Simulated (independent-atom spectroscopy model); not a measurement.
**Rb₂ErCuCl₆: electron backscattering and penetration**

Material: Rb₂ErCuCl₆, density 3.67 g/cm³ (from a DFT-relaxed cell). Monte Carlo simulation with 6000 electron tracks, free-atom Dirac elastic cross sections and the Joy-Luo stopping power; no straggling, secondaries or channelling.

Input settings:

```yaml
task: "sem"
elements: ["Rb", "Er", "Cu", "Cl"]
counts: [2, 1, 1, 6]
density: 3.67   # g/cm^3
beam_energy: [7, 25, 50]   # keV
tilt: 0   # deg
```

Beam tilt 0° from the normal.

```csv
beam (keV),backscatter coefficient,mean exit energy / beam energy,depth holding 99 % of tracks (nm),median deposition depth (nm),radius holding 90 % of exits (nm)
7,0.31,0.69,460,150,250
25,0.33,0.71,3700,1100,2100
50,0.33,0.71,12000,3600,6600
```

Run: 2.9 s of CPU time on 1 thread of Intel(R) Xeon(R) Processor @ 2.60GHz (shared host), peak memory 0.87 GiB.
